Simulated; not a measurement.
Ti2N:
```cif
data_N2Ti4
_chemical_formula_sum 'Ti4 N2'
_space_group_name_H-M_alt 'P42/mnm'
_space_group_IT_number 136
_space_group_name_Hall '-P 4n 2n'
_cell_length_a 4.93481
_cell_length_b 4.93481
_cell_length_c 3.02289
_cell_angle_alpha 90.000
_cell_angle_beta 90.000
_cell_angle_gamma 90.000
loop_
_atom_site_label
_atom_site_type_symbol
_atom_site_symmetry_multiplicity
_atom_site_Wyckoff_symbol
_atom_site_fract_x
_atom_site_fract_y
_atom_site_fract_z
_atom_site_occupancy
Ti1 Ti 4 f 0.29701 0.29701 0.00000 1
N1 N 2 a 0.00000 0.00000 0.00000 1
```

Relaxed at zero pressure with plane-wave PAW r²SCAN.

### Question
The volume is raised by 9 % and shape and atoms relax at that volume. What pressure results, and how do the axes share the change?

### Answer
-15.4 GPa; a 3.1 %, b 3.1 %, c 2.5 %; the energy rises by 57 meV/atom.

### Question
Give the new structure.

### Answer

Space group P4₂/mnm (No. 136); a = b = 5.0892 Å, c = 3.0981 Å, α = β = γ = 90.00°

```csv
atom,site,symmetry,x,y,z
Ti,4f,m.2m,0.2993,0.2993,0.0000
N,2a,m.mm,0.0000,0.0000,0.0000
```

The phase is kept; no other phase was compared at this pressure.

Space group P4_2/mnm (anti-rutile). The workflow started from an entry of the Crystallography Open Database (COD), which files this formula under 2 space groups. Its standing as an ambient phase is unchecked. The cell was relaxed with r²SCAN under the symmetry of its start; its stability against distortions is not shown here. No spin polarisation was allowed.

Potentials: the later of the program's two PAW sets.
